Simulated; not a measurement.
**Computed properties of IrO2**

IrO2:
```xyz
3
Lattice="1.4840 0.8568 5.1095 -1.4840 0.8568 5.1095 0.0000 -1.7136 5.1095" Properties=species:S:1:pos:R:3 pbc="T T T"
Ir     0.0000     0.0000    15.2660
O      0.0000     0.0000     3.9282
O      0.0000     0.0000     6.3537
```

Space group R3m (No. 160); conventional cell a = 2.968 Å, b = 2.968 Å, c = 15.328 Å, α = 90.00°, β = 90.00°, γ = 120.00°.

Method: DFT-PBE with PAW potentials. Geometry: relaxed at this level of theory. Other levels are named where they apply.

### Cell and energy

```yaml
volume_per_atom: 12.99 Å³
density: 9.55 g/cm³
Formation energy from the elements (no fitted shifts): 0.29 eV/atom
```

### Electronic structure

```yaml
electronic_character: metallic (no gap)
Density of states at the Fermi level: 2.1 states/eV per atom (mean over ±0.08 eV)
```

The cell is a constructed one: a structure type filled with these elements; neither database checked (COD, Materials Project) lists it. It is not the phase usual at ambient conditions (space group No. 136). The cell was relaxed with PBE under the symmetry of its start; whether a distortion lowers the energy is not shown. The run is not spin-polarised. A crystal of weakly bound layers computed without a dispersion correction: the cell and the soft elastic constants depend strongly on that. With an odd number of electrons in the cell and no spin polarisation, the count alone makes it a metal. The references are the lowest solids computed at this level, not always the standard phases (solids in place of the gases). Scalar-relativistic: spin–orbit coupling is off unless named, which matters more the heavier the elements.

Potentials: the later of the program's two PAW sets.
